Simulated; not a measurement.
TiC$_{2}$:
Space group P6/mmm (No. 191); a = b = 2.6607 Å, c = 3.7592 Å, α = β = 90.00°, γ = 120.00°

```json
[
 {"atom": "Ti", "site": "1a", "symmetry": "6/mmm", "x": "0.0000", "y": "0.0000", "z": "0.0000"},
 {"atom": "C", "site": "2d", "symmetry": "-6m2", "x": "0.3333", "y": "0.6667", "z": "0.5000"}
]
```

Relaxed at zero pressure with the unnamed program at the PBEsol level (PAW).

Question: The volume is raised by 6 % and shape and atoms relax at that volume. What pressure results, and how do the axes share the change?

Answer: -13.0 GPa; a 0.9 %, b 0.9 %, c 4.1 %; the energy rises by 20 meV/atom.

Question: Give the new structure.

Answer: 
Space group P6/mmm (No. 191); a = b = 2.685 Å, c = 3.913 Å, α = β = 90.00°, γ = 120.00°

| atom | site | symmetry | x | y | z |
|---|---|---|---|---|---|
| Ti | 1a | 6/mmm | 0.0000 | 0.0000 | 0.0000 |
| C | 2d | -6m2 | 0.3333 | 0.6667 | 0.5000 |

The phase is kept; no other phase was compared at this pressure.

The start of the workflow was typed in or built on a structure type; neither database checked (COD, Materials Project) lists it. Whether it is the stable phase at ambient conditions was not checked. The PBEsol relaxation kept the symmetry of its start. At this level the phase is dynamically unstable (imaginary phonons). The run is not spin-polarised. The volume moved by 18 % from the start of the relaxation. Its formation energy is positive at this level, so the cell may be metastable or incomplete.

Potentials: the earlier of the program's two PAW sets. The files were generated under PBE; for other functionals the program regenerates the frozen cores, and for LDA and PBEsol the local potential too.
